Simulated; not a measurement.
Here is the system:

Cd2TeSe:
Space group P-4m2 (No. 115); a = b = 4.453 Å, c = 6.263 Å, α = β = γ = 90.00°

```json
[
 {"atom": "Cd", "site": "2g", "symmetry": "2mm.", "x": "0.0000", "y": "0.5000", "z": "0.2324"},
 {"atom": "Te", "site": "1d", "symmetry": "-4m2", "x": "0.0000", "y": "0.0000", "z": "0.5000"},
 {"atom": "Se", "site": "1b", "symmetry": "-4m2", "x": "0.5000", "y": "0.5000", "z": "0.0000"}
]
```

This is the PBEsol-relaxed structure.

Q: All from PBEsol (plane waves, PAW), unless another level is named. Estimate the Born charges (a third of the trace).

A: Cd +2.24, Te -2.05, Se -2.42 e.

Q: What about the electronic dielectric constant ε∞ (DFPT)?

A: 9.03 (xx = yy), 8.92 (zz).

The workflow started from a Materials Project entry (that database holds measured and hypothetical structures alike); the Crystallography Open Database copy checked does not list it. Its standing as an ambient phase is unchecked. The cell was relaxed with PBEsol under the symmetry of its start; of distortions, only those at the zone centre were tested. Scalar-relativistic: spin–orbit coupling is off unless named, which matters more the heavier the elements.

Potentials: the later of the program's two PAW sets.
